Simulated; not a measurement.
# Is this Cu2Ge3Mo stable against decomposition?

The calculation used DFT PBE, scalar-relativistic, plane waves, PAW. All cells share a 420 eV cutoff and Γ-centred k meshes spaced at most about 0.3 Å⁻¹ (about 0.25 or finer for metals, 2π included). No spin polarisation.

The zero of energy is the elements' standard structures at the same level; no fitted shifts are applied.

Temperature and zero-point effects are left out.

The competitors are the elements and 5 reference phases of this chemical system (from databases or known types: Cu3Ge, CuGe2, Ge2Mo, Ge3Mo5, GeMo3), relaxed at the same level; other known phases may be missing.

The candidate was reached from: Ti2CuSb3 type (P-4m2).

```cif
data_structure
_symmetry_space_group_name_H-M 'P 1'
_symmetry_Int_Tables_number 1
_cell_length_a 3.6653
_cell_length_b 3.6653
_cell_length_c 6.8919
_cell_angle_alpha 90.000
_cell_angle_beta 90.000
_cell_angle_gamma 90.000
_cell_volume 92.59
loop_
_atom_site_label
_atom_site_type_symbol
_atom_site_fract_x
_atom_site_fract_y
_atom_site_fract_z
_atom_site_occupancy
Cu1 Cu 0.00000 0.50000 0.69624 1
Cu2 Cu 0.50000 0.00000 0.30377 1
Ge1 Ge 0.00000 0.50000 0.33178 1
Ge2 Ge 0.50000 0.00000 0.66822 1
Ge3 Ge 0.50000 0.50000 0.00000 1
Mo1 Mo 0.00000 0.00000 0.00000 1
```

The lowest competing mixture at this composition:

```csv
phase,space group,source,share of atoms,ΔE_f (eV/atom)
Ge,-,element,0.0556,-0.0032
Cu3Ge,Pmmn (No. 59),Materials Project,0.4444,-0.003
Ge2Mo,Pnma (No. 62),COD,0.5000,-0.162
```

The lowest database cell of Ge (-0.0032) lies slightly below the reference, hence the non-zero entry.

Question: What are the hull's energy here, the candidate's formation energy and its margin?

Answer: The hull lies at -0.083 eV/atom, the weighted sum of the last column. The candidate has 0.161 eV/atom, which is 0.24 eV/atom above it. The candidate matches no cell in the subsets of the Crystallography Open Database and the Materials Project at hand. A phase this far over the hull is unlikely to be made.
